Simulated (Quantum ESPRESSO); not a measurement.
LiNO3, space group R-3c (No. 167):

```xyz
10
Lattice="2.3275 1.3438 4.9452 -2.3275 1.3438 4.9452 0.0000 -2.6876 4.9452" Properties=species:S:1:pos:R:3 pbc="T T T"
Li     0.0000     0.0000     0.0000
Li     0.0000     0.0000     7.4178
N      0.0000     0.0000     3.7089
N      0.0000     0.0000    11.1266
O     -1.0696     1.3438     8.6541
O      1.0696    -1.3438     6.1815
O     -0.6290    -1.5982     8.6541
O      0.6290     1.5982     6.1815
O      1.6985     0.2544     8.6541
O     -1.6985    -0.2544     6.1815
```
The cell comes from the Materials Project (a computed structure). It is LiNO3 in R-3c; whether this form has been observed was not checked. Stability against distortions was not tested.

```tsv
site	Wyckoff letter	site symmetry
Li	b	-3
N	a	32
O	e	2
```

Cores are frozen. Against all-electron runs on small test molecules, this scheme's |Vzz| missed by under 1 % on N, −2 to +6 % on O.

**Question.** Where does symmetry force the field gradient to vanish or to be axial, and what does a PBE PAW density (pw.x of a modified build of Quantum ESPRESSO, JTH datasets) with the all-electron reconstruction of Petrilli and co-workers give?

**Answer.** 
```csv
site,by symmetry,Vzz (a.u.),η_Q
Li,"axial, η = 0 (an axis of order 3 or more)",under 0.02,–
N,"axial, η = 0 (an axis of order 3 or more)",-0.049,0.00
O,η is free,2.205,0.83
```
